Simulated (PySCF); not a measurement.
A molecule has these computed properties:

```
Quantity                                                                                                 Result
---------------------------------------------------------------------------------------------------  ----------
dipole moment (ωB97X/def2-TZVPD, PySCF; gas phase, geometry PBE-D3(BJ)/def2-TZVP)                        3.00 D
dipole moment (PBE0/def2-TZVPD, PySCF; gas phase, geometry PBE-D3(BJ)/def2-TZVP)                         2.90 D
mean static polarisability (PBE/def2-TZVPD, PySCF; gas phase, geometry PBE-D3(BJ)/def2-TZVP)         49.2 bohr³
mean static polarisability (PBE0/def2-TZVPD, PySCF; gas phase, geometry PBE-D3(BJ)/def2-TZVP)        48.5 bohr³
mean static polarisability (ωB97X/def2-TZVPD, PySCF; gas phase, geometry PBE-D3(BJ)/def2-TZVP)       48.0 bohr³
dipole moment (CAM-B3LYP/def2-TZVPD, PySCF; gas phase, geometry PBE0-D3(BJ)/def2-TZVP)                   2.92 D
dipole moment (PBE/def2-TZVPD, PySCF; gas phase, geometry PBE-D3(BJ)/def2-TZVP)                          2.62 D
mean static polarisability (CAM-B3LYP/def2-TZVPD, PySCF; gas phase, geometry PBE0-D3(BJ)/def2-TZVP)  47.2 bohr³
```

Question: Which substance is it?
(A) HBrZn (SMILES [ZnH][Br])
(B) ClZn (SMILES [Cl][Zn], multiplicity 2)
(C) HClTe (SMILES Cl[TeH])
(D) FZn+ (SMILES [F][Zn+])

Answer: B, ClZn (SMILES [Cl][Zn], multiplicity 2). The others differ: HBrZn (SMILES [ZnH][Br]) has dipole moment 1.67 D (PBE0/def2-TZVPD, PySCF; gas phase, geometry B3LYP-D3(BJ)/def2-TZVP) and dipole moment 1.72 D (CAM-B3LYP/def2-TZVPD, PySCF; gas phase, geometry B3LYP-D3(BJ)/def2-TZVP); FZn+ (SMILES [F][Zn+]) has mean static polarisability 14.2 bohr³ (PBE0/def2-TZVPD, PySCF; gas phase, geometry B3LYP-D3(BJ)/def2-TZVPD) and mean static polarisability 15.8 bohr³ (PBE/def2-TZVPD, PySCF; gas phase, geometry B3LYP-D3(BJ)/def2-TZVPD); HClTe (SMILES Cl[TeH]) has dipole moment 2.02 D (CAM-B3LYP/def2-TZVPD, PySCF; gas phase, geometry B3LYP-D3(BJ)/def2-TZVP) and mean static polarisability 56.1 bohr³ (CAM-B3LYP/def2-TZVPD, PySCF; gas phase, geometry B3LYP-D3(BJ)/def2-TZVP).
